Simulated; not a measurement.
Consider the following.

VSi:
```yaml
crystal:
  lattice:
    - [0.00000, 2.99774, 2.99774]
    - [2.99774, 0.00000, 2.99774]
    - [2.99774, 2.99774, 0.00000]
  atoms:
    - { symbol: V, position: [0.00000, 0.00000, 0.00000] }
    - { symbol: Si, position: [0.25000, 0.25000, 0.25000] }
    - { symbol: V, position: [0.50000, 0.50000, 0.50000] }
    - { symbol: Si, position: [0.75000, 0.75000, 0.75000] }
```
The run is spin-polarised.

This is the PBE-relaxed structure.

### Question
All from PBE (plane waves, PAW), unless another level is named. Give the Bader charges.

### Answer
V +0.69, Si -0.69 e.

Space group Pm-3m (CsCl type). The cell is a constructed one: a structure type filled with these elements; neither database checked (COD, Materials Project) lists it. Whether it is the stable phase at ambient conditions was not checked. The PBE relaxation kept the symmetry of its start, as lowered by the spin order. At this level the phase is mechanically unstable. Spin order of the final state: antiferromagnetic, chosen from 3 collinear starts compared on coarse meshes (ties went to the first, and starts can fall back to one state), not a proven ground state.

Potentials: the later of the program's two PAW sets.
